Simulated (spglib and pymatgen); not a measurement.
InBi structure problem

The cell below is in an arbitrary setting: basis, origin, orientation and order of atoms are not standard.

```
CELL_PARAMETERS angstrom
      5.00750     2.75624    -6.54466
     -8.17014    -1.32845    -2.64358
      4.26605     3.75958     4.36517
ATOMIC_POSITIONS crystal
  Bi 0.91741 0.83915 0.78067
  Bi 0.80740 0.22914 0.56065
  Bi 0.41741 0.33915 0.78067
  Bi 0.30740 0.72914 0.56065
  In 0.98740 0.90914 0.42066
  In 0.23740 0.65914 0.92066
  In 0.73740 0.15914 0.92066
  In 0.48740 0.40914 0.42066
```

Problem. Determine the space group and list the independent atoms.

Solution. Tetragonal, point group 4/mmm, Pearson symbol tP4; the primitive cell holds 4 atoms. Sites, in one of the equivalent choices of origin:

Space group P4/nmm, origin choice 1 (No. 129); a = b = 4.9108 Å, c = 5.2223 Å, α = β = γ = 90.00°

| atom | site | symmetry | x | y | z |
|---|---|---|---|---|---|
| In | 2a | -4m2 | 0.0000 | 0.0000 | 0.0000 |
| Bi | 2c | 4mm | 0.5000 | 0.0000 | 0.3600 |

The structure is the DFT-relaxed one (GGA, GGA+U or r2SCAN) of Materials Project entry mp-23313. By spglib and pymatgen, symprec 0.01 Å.
